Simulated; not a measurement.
BaGaSiH:
```
BaGaSiH
1.0
    4.21031     0.00000     0.00000
   -2.10515     3.64623     0.00000
    0.00000     0.00000     5.03273
Ba Ga Si H
1 1 1 1
Direct
  0.00000   0.00000   0.99879
  0.66667   0.33333   0.53741
  0.33333   0.66667   0.45700
  0.66667   0.33333   0.88050
```

x, y and z are the axes in which the lattice vectors are written.

### Question
Give the high-frequency dielectric tensor and the Born effective charge tensors of the independent atoms from DFPT, LDA (plane waves, PAW).

### Answer

ε∞:
```
18.9  0.00  0.00
0.00  18.9  0.00
0.00  0.00  14.7
```
Z* of atom 1 (Ba), rows: field, columns: displacement, in e:
```
1.80  0.00  0.00
0.00  1.80  0.00
0.00  0.00  2.18
```
Z* of atom 2 (Ga), rows: field, columns: displacement, in e:
```
1.98  0.00  0.00
0.00  1.98  0.00
0.00  0.00  1.56
```
Z* of atom 3 (Si), rows: field, columns: displacement, in e:
```
-2.39   0.00   0.00
 0.00  -2.39   0.00
 0.00   0.00  -2.06
```
Z* of atom 4 (H), rows: field, columns: displacement, in e:
```
-1.38   0.00   0.00
 0.00  -1.38   0.00
 0.00   0.00  -1.69
```

Space group P3m1. The workflow started from a Materials Project entry (that database holds measured and hypothetical structures alike); the Crystallography Open Database files this formula in space group No. 156, but the cells were not matched. Its standing as an ambient phase is unchecked. The cell was relaxed with LDA under the symmetry of its start; its stability against distortions is not shown here. Spin–orbit coupling is left out wherever it is not named.

Potentials: the later of the program's two PAW sets.
